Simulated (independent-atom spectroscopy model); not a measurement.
Simulated ion backscattering from a thin film (Rutherford cross sections with L'Ecuyer screening, mean atomic weights, no energy loss or resonances); ideal resolution, and atoms about as light as the ion give no peak. Conditions: 0.1 MeV ¹H ions, scattering angle 120°.

**Question.** Which composition gives this spectrum?

```
energy (keV)  relative intensity
        95.8                67.2
        97.2                22.5
        98.3               100.0
```

In this model the signal per atom, relative to the largest, is 0.212 for the peak at 95.8, 0.451 for the peak at 97.2, 1.00 for the peak at 98.3.

A. LuGa₂Pd
B. Lu₆Ga₁₉Pd₃
C. Lu₄Ga₁₂Pd
D. LuGaPd

**Answer.** B. Assignments: 95.8 Ga, 97.2 Pd, 98.3 Lu. Intensity over signal per atom gives Ga 67.2/0.212 ≈ 320, Pd 22.5/0.451 ≈ 50, Lu 100.0/1.00 ≈ 100, in the ratio 19 : 3 : 6.
